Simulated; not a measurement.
Ti$_{3}$Ag (tetragonal, space group No. 123, almost the cubic Cu3Au type) at seven volumes, plane-wave PAW r²SCAN, shape and atoms relaxed at each. One row is withheld.

```csv
V (Å³/atom),P (GPa)
15.439,13.81
15.948,8.48
16.457,3.92
16.966,0.00
17.475,-3.37
17.984,-6.26
18.493,?
```

Question: Fit the shown pressures and predict the withheld one.

Answer: P = (3/2)B₀(x^(7/2) − x^(5/2))[1 + (3/4)(B′ − 4)(x − 1)] with x = (V₀/V)^(2/3). Least squares on the six rows gives V₀ = 16.966 Å³/atom, B₀ = 121 GPa, B′ = 4.06. At V = 18.493, x = 0.9442 and P = -8.76 GPa. The run itself gave -8.75 GPa.

The workflow started from an entry of the Crystallography Open Database (COD), which files the formula under space group No. 123 (P4/mmm). The relaxed cell keeps that setting but is almost cubic, with a = 4.079 Å and c = 4.078 Å, so it is all but the Cu3Au type (Pm-3m). Whether it is the stable phase at ambient conditions was not checked. Symmetry was held in the r²SCAN relaxation; its stability against distortions is not shown here. No spin polarisation was allowed.

Potentials: the later of the program's two PAW sets.
